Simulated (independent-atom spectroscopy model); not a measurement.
# X-ray reflectivity of Cr / Nb / SiO₂

Calculated: specular X-ray reflectivity by Parratt recursion with Névot-Croce roughness and Henke factors; no beam divergence or background; θ is the grazing angle of incidence, not 2θ. Photon energy 8047.8 eV; layers from the top.

```csv
layer,density (g/cm³),thickness (nm),roughness of its top (nm)
Cr,6.18,23,0.68
Nb,8.1,21.5,0.7
SiO₂,2.2,substrate,0.78
```

```
θ (°)  log₁₀ R
 0.07    -0.02
 0.09    -0.02
 0.11    -0.03
 0.13    -0.04
 0.15    -0.04
 0.17    -0.05
 0.19    -0.06
 0.21    -0.07
 0.23    -0.08
 0.25    -0.09
 0.27    -0.11
 0.29    -0.14
 0.31    -0.18
 0.33    -0.25
 0.35    -0.44
 0.37    -0.93
 0.39    -0.64
 0.41    -0.96
 0.43    -1.38
 0.45    -1.39
 0.47    -1.98
 0.49    -1.35
 0.51    -1.30
 0.53    -1.79
 0.55    -2.20
 0.57    -1.83
 0.59    -2.01
 0.61    -2.86
 0.63    -2.20
 0.65    -1.87
 0.67    -1.99
 0.69    -2.56
 0.71    -2.88
 0.73    -2.42
 0.75    -2.46
 0.77    -3.09
 0.79    -3.17
 0.81    -2.52
 0.83    -2.40
 0.85    -2.66
 0.87    -3.38
 0.89    -3.33
 0.91    -2.92
 0.93    -3.01
 0.95    -3.64
 0.97    -3.67
 0.99    -3.03
 1.01    -2.90
 1.03    -3.11
 1.05    -3.76
 1.07    -4.00
 1.09    -3.46
 1.11    -3.44
 1.13    -3.87
 1.15    -4.39
 1.17    -3.64
 1.19    -3.38
 1.21    -3.47
 1.23    -3.93
 1.25    -4.75
```

The reflectivity stays below one half from 0.35° on. Away from its ends the grid shows 10 minima deeper than 0.02 in log₁₀ R, and log₁₀ R is -4.8 at 1.25°.
